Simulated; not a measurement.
K2LiRhF6 in space group Fm-3m (No. 225; K on 8c, Li on 4b, Rh on 4a, F on 24e) at seven volumes, plane-wave PAW LDA, atoms relaxed in a fixed cubic cell at each. One row is withheld.

```
V (Å³/atom)  P (GPa)  gap on the k-mesh (eV)
-----------  -------  ----------------------
10.898          8.28                    2.12
11.257          4.98                    2.06
11.616          2.24                    2.01
11.976         -0.01                    1.97
12.335         -1.84                    1.93
12.694         -3.31                    1.90
13.053             ?                       ?
```

### Question
Fit the shown pressures and predict the withheld one.

### Answer
P = (3/2)B₀(x^(7/2) − x^(5/2))[1 + (3/4)(B′ − 4)(x − 1)] with x = (V₀/V)^(2/3). Least squares on the six rows gives V₀ = 11.976 Å³/atom, B₀ = 67.3 GPa, B′ = 5.68. At V = 13.053, x = 0.9442 and P = -4.54 GPa. The run itself gave -4.56 GPa.

### Question
Do the same for the gap.

### Answer
A parabola in y = ln(V/V₀) gives E_g = 1.97 + (-1.3)y + (3)y² eV; at y = 0.0861 that is 1.87 eV. The run gave 1.87 eV.

The first step of the workflow began from a Materials Project structure, measured or hypothetical; the Crystallography Open Database copy checked does not list it. Its standing as an ambient phase is unchecked. The LDA relaxation kept the symmetry of its start; phonons on a q-mesh show no instability. The run is not spin-polarised. Scalar-relativistic: spin–orbit coupling is off unless named, which matters more the heavier the elements.

Potentials: the later of the program's two PAW sets.
